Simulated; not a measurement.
Si₂W (MoSi2 or CaC2 type) was relaxed and computed twice (plane waves, PAW), once with LDA and once with r²SCAN.

```
                                                                                   run 1                                               run 2
------------------------------------  --------------------------------------------------  --------------------------------------------------
cell                                  a = b = 3.1858 Å, c = 7.7725 Å, α = β = γ = 90.00°  a = b = 3.2120 Å, c = 7.8067 Å, α = β = γ = 90.00°
ΔH_f (eV/atom)                                                                     -0.44                                               -0.31
B₀ by P(V) fit (GPa)                                                                 238                                                 232
highest Γ mode, no LO–TO term (cm⁻¹)                                                 451                                                 455
```

### Question
Which run used which functional?

### Answer
Run 1 is LDA, run 2 is r²SCAN.

All cells were relaxed under the symmetry of their starts (and spin orders); stability against distortions was not tested throughout. Named crystals with no word on spin ran without spin polarisation. Scalar-relativistic: spin–orbit coupling is off unless named, which matters more the heavier the elements.

Potentials: the earlier of the program's two PAW sets. The files were generated under PBE; for other functionals the program regenerates the frozen cores, and for LDA and PBEsol the local potential too.

The program is a plane-wave DFT code.

Formation energies count from the lowest solids of the elements computed at the same level, not from gases.
